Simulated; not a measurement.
AgAs3: settings compared

The input file (plane waves):

```yaml
crystal:
  lattice:
    - [5.401263, 0.0, 0.0]
    - [0.0, 5.401263, 0.0]
    - [0.0, 0.0, 5.401263]
  atoms:
    - { symbol: Ag, position: [0.0, 0.0, 0.0] }
    - { symbol: Ag, position: [0.5, 0.5, 0.5] }
    - { symbol: As, position: [0.25, 0.0, 0.5] }
    - { symbol: As, position: [0.5, 0.75, 0.0] }
    - { symbol: As, position: [0.75, 0.0, 0.5] }
    - { symbol: As, position: [0.5, 0.25, 0.0] }
    - { symbol: As, position: [0.0, 0.5, 0.75] }
    - { symbol: As, position: [0.0, 0.5, 0.25] }
  symmetry: { tolerance: 0.0003 }
kpoints:
  mp_grid: { grid: [4, 4, 4], shift: [0, 0, 0] }
magnetization:
  spin_polarized: false
scf:
  occupations: { method: gaussian, width: 0.0607 }
hamiltonian:
  pseudopotentials: { kind: paw }
  xc: pbesol
basis:
  ecutwfc: 420
output:
  forces: true
  stress: true
  eigenvalues: true
  write_density: true
  write_potential: true
  elf: true
  volumetric_format: npy
relax:
  max_steps: 40
  cell: {}
```

Launch command:

```bash
dft run input.yaml --threads 1 --pin off --max-ram 2560MiB --backend cpu --events-out ev --progress --plain --runs-dir out
```

Origin of the cell: a known structure type with other elements, at an estimated volume, so it need not be a known compound.

Output of this run (shortened):

```
Pseudopotentials: kind: paw
Pseudopotential: Ag, paw, valence charge 19, recommended cutoff 420 eV (normal), Ag.paw
Pseudopotential: As, paw, valence charge 15, recommended cutoff 420 eV (normal), As.paw
Functional definition: PBEsol
  exchange = pbesol_x
  correlation = pbesol_c
Crystal: 8 atoms, lattice volume = 157.575 Å³
Basis set: ecut = 420 eV, 3071 PW (Γ), exchange–correlation on 80×80×80 points (8 copies of the dense FFT grid, shifted against one another)
Bands: 77, of which v1, the nominal top of the filled ones, is band 64 counted from 1 (63 counted from 0)
Symmetry: 48 space group operations
Space group: Pm-3n (ITA 223), of the structure as read, at distance tolerance 1.6e-3 Å
k-points: 10 of 64
[… 4 lines left out …]
Initial density: superposition of atomic densities (neutral atoms: chi_scale 0, normalization atom), corrected by the library's trained network
Functional: x = pbesol(κ = 0.804, μ = 0.123457), c = pbesol(β = 0.046)
SCF iter   1: F=—  HF=-43918.270088 eV  Δρ=3.87e-3  dr2=1.70e-2  defer=4
SCF iter   2: F=—  HF=-43918.267090 eV  Δρ=1.84e-3  dr2=4.00e-3  defer=14
SCF iter   3: F=—  HF=-43918.266218 eV  Δρ=5.99e-4  dr2=6.59e-4  defer=14
SCF iter   4: F=—  HF=-43918.266078 eV  Δρ=1.62e-4  dr2=7.08e-5  defer=14
SCF iter   5: F=—  HF=-43918.266021 eV  Δρ=6.80e-5  dr2=1.43e-5  defer=14
SCF iter   6: F=—  HF=-43918.266018 eV  Δρ=1.24e-5  dr2=1.78e-7  defer=14
SCF iter   7: F=-43918.266018 eV  HF=-43918.266018 eV  Δρ=2.78e-6  dr2=1.53e-8
relax step   1: F+E_penalty+E_count = -43918.266018 eV  Δ(F+E_penalty+E_count) = +0.000e0 eV  max|allowed force component| = 2.150e-18 eV/Å  Δτ_max = 0.0000 Å  P = -4.096 GPa  Ω = 157.575 Å³ […]
relax step   2: F+E_penalty+E_count = -43918.287568 eV  Δ(F+E_penalty+E_count) = -2.155e-2 eV  max|allowed force component| = 3.086e-17 eV/Å  Δτ_max = 0.0000 Å  P = +4.792 GPa  Ω = 141.823 Å³ […]
relax step   3: F+E_penalty+E_count = -43918.384227 eV  Δ(F+E_penalty+E_count) = -9.666e-2 eV  max|allowed force component| = 1.198e-17 eV/Å  Δτ_max = 0.0000 Å  P = -0.578 GPa  Ω = 149.902 Å³ […]
relax step   4: F+E_penalty+E_count = -43918.386263 eV  Δ(F+E_penalty+E_count) = -2.036e-3 eV  max|allowed force component| = 1.706e-17 eV/Å  Δτ_max = 0.0000 Å  P = -0.067 GPa  Ω = 148.988 Å³ […]
relax step   5: F+E_penalty+E_count = -43918.386311 eV  Δ(F+E_penalty+E_count) = -4.759e-5 eV  max|allowed force component| = 1.223e-17 eV/Å  Δτ_max = 0.0000 Å  P = -0.001 GPa  Ω = 148.873 Å³ […]
relax step   6: F+E_penalty+E_count = -43918.384634 eV  Δ(F+E_penalty+E_count) = +1.677e-3 eV  max|allowed force component| = 1.303e-17 eV/Å  Δτ_max = 0.0000 Å  P = -0.000 GPa  Ω = 148.873 Å³  stress off target by 1.11e-4 GPa […]
SCF 6 converged in 6 iterations: F = -43918.384634 eV  dr2 = 2.12e-11
basis re-selected at this cell: Δ(F+E_penalty+E_count) = +1.677e-3 eV, ΔP = +0.001 GPa vs the last step (what re-selecting the basis moved, of the pressure what is left beyond the Pulay corre […]
SCF converged after 6 iterations
Free energy (F): -43918.384634 eV
Harris-Foulkes:  -43918.384634 eV  (|F-HF|=0.00e0)
Internal energy: -43918.368944 eV  (E = F + TS)
E sigma→0 (E₀):  -43918.376789 eV
Entropy (-TS):   -0.015689 eV (-1.961 meV/atom)
Fermi energy:    13.494587 eV
--- Per-component energies (eV) ---
  E_band       = -1765.127412
  E_kinetic    = 1668.054977
  E_local      = -13495.422637  (includes V_loc(G=0)·N_el)
  E_nonlocal   = -3845.411694
  E_hartree    = 7138.799112
  E_xc         = -839.444603
  E_vxc        = -943.531429  (∫ρ·V_xc dr)
  E_paw        = -18421.328063  (= ΣΔE_a)
  E_vpaw       = 573.584100  (= ΣTr[D̂ρ^β])
  E_aug_tail   = 0.000650  (compensation charges beyond the density's cutoff)
  E_ewald      = -16130.060736
  E_core_change = 6.444050  (= ΣΔE_core)
  E_smearing   = -0.015689  (= −TS)
  Σ components = -43918.384634   (vs F -43918.384634, Δ=0.00e0)
--- Forces (eV/Å), atoms counted from 1 ---
  atom   1  Ag     0.000000     0.000000     0.000000
  atom   2  Ag     0.000000     0.000000     0.000000
  atom   3  As    -0.000000     0.000000    -0.000000
  atom   4  As     0.000000    -0.000000    -0.000000
  atom   5  As     0.000000    -0.000000     0.000000
  atom   6  As    -0.000000     0.000000     0.000000
  atom   7  As    -0.000000     0.000000    -0.000000
  atom   8  As     0.000000    -0.000000    -0.000000
  max |Σ_I F_I| component: 7.08e-18 eV/Å
--- Stress (GPa, compression-positive) ---
       -0.000111      -0.000000      -0.000000
       -0.000000      -0.000111      -0.000000
       -0.000000      -0.000000      -0.000111
  P = ⅓ Tr σ = -0.0001 GPa (-0.001 kbar)
--- Relaxed structure (5 steps of the walk, 5 accepted, 1 SCFs on fresh bases) ---
  F+E_penalty+E_count = -43918.384634 eV   max|allowed force component| = 1.303e-17 eV/Å   (the final SCF, on the basis selected at the relaxed cell)
  cell:  # Å, volume = 148.8730 Å³
    - [5.299952, 0.0, 0.0]
    - [0.0, 5.299952, 0.0]
    - [0.0, 0.0, 5.299952]
  atoms:
    - { symbol: Ag, position: [0.0, 0.0, 0.0] }
    - { symbol: Ag, position: [0.5, 0.500000, 0.500000] }
    - { symbol: As, position: [0.25, 0.0, 0.500000] }
    - { symbol: As, position: [0.5, 0.75, 0.0] }
    - { symbol: As, position: [0.750000, 0.0, 0.500000] }
    - { symbol: As, position: [0.5, 0.250000, 0.0] }
    - { symbol: As, position: [0.0, 0.500000, 0.75] }
    - { symbol: As, position: [0.0, 0.500000, 0.250000] }
```

The same input was run again with these changes:

1. `hamiltonian.hubbard` default → { sites: [{ species: Ag, l: d, u_eff: 3.0 }], double_counting: fll }
2. `hamiltonian.xc` pbesol → revpbe; `basis.xc_grid` default → 4
3. `scf.occupations.method` gaussian → fermi_dirac; `scf.occupations.width` 0.0607 → 0.005; `crystal.symmetry` { tolerance: 0.0003 } → { detect: false }
4. `kpoints.mp_grid.grid` [4, 4, 4] → [3, 3, 3]; `hamiltonian.pseudopotentials` { kind: paw } → { kind: paw, source: jth }

| run | end | SCF iterations | volume (Å³/atom) | max force component (eV/Å) | moment (μB) | ΔE(σ→0) (meV/atom) |
| --- | --- | --- | --- | --- | --- | --- |
| base | converged | 38 | 18.61 | 0.000 | – | 0 |
| 1 | converged | 31 | 18.82 | 0.000 | – | – |
| 2 | converged | 25 | 20.23 | 0.000 | – | – |
| 3 | converged | 140 | 20.32 | 0.001 | – | -374.87 |
| 4 | input refused | 0 | – | – | – | – |

Energies are compared only where functional, datasets, charge and starting cell are the same.

Run 3 relaxed to another structure than the base run, so its differences aren't those of the setting alone.

Caveats of the base run: the relaxation held the start's symmetry, so the end may be a saddle point.

Run 2: forces of this functional can be a tenth off on datasets made under PBE.
Run 3: the program displaced the start to leave a saddle point.

The base run ran for 72 s on 1 thread of AMD EPYC 7R43 64-Core Processor (Zen 3), with other jobs on the host, peak memory 0.54 GiB, from the program's own first density.
